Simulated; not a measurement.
NaCuO₂:
```
CELL_PARAMETERS angstrom
      3.33224     1.38566     0.00000
     -3.33224     1.38566     0.00000
     -3.08770     0.00000     5.28606
ATOMIC_POSITIONS crystal
  Na 0.00000 0.00000 0.50000
  Cu 0.00000 0.00000 0.00000
  O  0.57956 0.42044 0.22975
  O  0.42044 0.57956 0.77025
```

Relaxed with PBE. Special points in fractions of this cell's reciprocal vectors: Γ (0.000, 0.000, 0.000); C (0.308, 0.308, 0.000); C2 (-0.308, 0.692, 0.000); Y2 (-0.500, 0.500, 0.000); M2 (-0.500, 0.500, 0.500); D (-0.276, 0.724, 0.500); D2 (0.276, 0.276, 0.500); A (0.000, 0.000, 0.500); L2 (0.000, 0.500, 0.500); V2 (0.000, 0.500, 0.000).

**Question.** List the band energies nearest the valence-band maximum at these points for PBE in a plane-wave PAW code.

**Answer.** In eV from the valence-band maximum; about four levels below and three above (degenerate sets whole), none deeper than 8.9 eV; … stands for higher levels left out; points with the same levels are listed once.

```json
[
 {"k": "Γ", "below": "-1.84 -1.84 -1.41 -0.92 -0.05", "above": "1.84 3.79 …"},
 {"k": "C", "below": "-1.90 -1.51 -1.00 -0.50", "above": "0.96 7.10 …"},
 {"k": "Y2", "below": "-1.77 -1.56 -1.10 -0.39", "above": "1.89 6.38 …"},
 {"k": "M2", "below": "-1.50 -1.16 -1.03 -0.35", "above": "1.82 6.38 …"},
 {"k": "D", "below": "-2.27 -1.59 -1.01 -0.30", "above": "1.30 7.30 …"},
 {"k": "A", "below": "-1.82 -1.58 -1.49 0.00", "above": "1.93 5.19 …"},
 {"k": "L2", "below": "-2.39 -1.56 -1.14 -0.05", "above": "1.22 6.97 …"},
 {"k": "V2", "below": "-2.39 -1.58 -1.12 -0.05", "above": "1.26 6.78 …"}
]
```

Space group C2/m. The first step of the workflow began from a Materials Project structure, measured or hypothetical; the Crystallography Open Database files this formula in space group No. 12, but the cells were not matched. Its standing as an ambient phase is unchecked. The cell was relaxed with PBE under the symmetry of its start; whether a distortion lowers the energy is not shown. The run is not spin-polarised. No Hubbard U is applied.

Potentials: the later of the program's two PAW sets.
